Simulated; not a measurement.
An input:

Input:
```yaml
crystal:
  lattice:
    - [-2.1907021306, 2.1907021306, 5.1051430107]
    - [2.1907021306, -2.1907021306, 5.1051430107]
    - [2.1907021306, 2.1907021306, -5.1051430107]
  atoms:
    - { symbol: La, position: [0.0, 0.0, 0.0] }
    - { symbol: Si, position: [0.6159303185, 0.6159303185, 0.0] }
    - { symbol: Si, position: [0.3840696815, 0.3840696815, 0.0] }
    - { symbol: Au, position: [0.75, 0.25, 0.5] }
    - { symbol: Au, position: [0.25, 0.75, 0.5] }
kpoints:
  mp_grid: { grid: [13, 13, 13] }
  band_path:
    path:
      - [[0.0, 0.0, 0.0], [0.0, 0.0, 0.5], [0.25, 0.25, 0.25], [0.0, 0.5, 0.0], [0.0, 0.0, 0.0], [0.5, 0.5, -0.5], [0.2960352859, 0.7039647141, -0.2960352859]]  # Γ-X-P-N-Γ-M-S
      - [[-0.2960352859, 0.2960352859, 0.2960352859], [0.0, 0.0, 0.0]]  # S_0-Γ
      - [[0.0, 0.0, 0.5], [-0.0920705719, 0.0920705719, 0.5]]  # X-R
      - [[0.5, 0.5, -0.0920705719], [0.5, 0.5, -0.5]]  # G-M
    npoints: 12
hamiltonian:
  xc: r2scan
  pseudopotentials: { paw: { folder: ./paw }, kind: paw }
scf:
  n_extra_bands: 10
  convergence: { dr2_threshold: 0.0000000001 }
  occupations: { method: gaussian, width: 0.05 }
checkpoint: { write: metal.run }
output:
  forces: true
  stress: true
  eigenvalues: true
  cutoff_correction: 700 eV
  dos:
    e_range: [-15.0, 12.0]
    de: 0.05
    nscf_kmesh: { grid: [20, 20, 20] }
    projected: { site_lists: { cell: [Au, La, Si] } }
```

Problem. How many symmetry operations and irreducible k-points will the run report?

Solution. 16 operations, 196 of 2197 k-points.

Problem. With a cutoff of 500 eV, how many plane waves at Γ?

Solution. 2483.

It took very roughly 4 core-minutes on shared server cores.

Space group I4/mmm. The workflow started from a Materials Project entry (that database holds measured and hypothetical structures alike); the Crystallography Open Database files this formula in space group No. 139, but the cells were not matched. Whether it is the stable phase at ambient conditions was not checked. The cell was relaxed with r²SCAN under the symmetry of its start; whether a distortion lowers the energy is not shown. Scalar-relativistic: spin–orbit coupling is off unless named, which matters more the heavier the elements.

Potentials: the earlier of the program's two PAW sets. The files were generated under PBE; for other functionals the program regenerates the frozen cores, and for LDA and PBEsol the local potential too.

The program is a plane-wave DFT code.
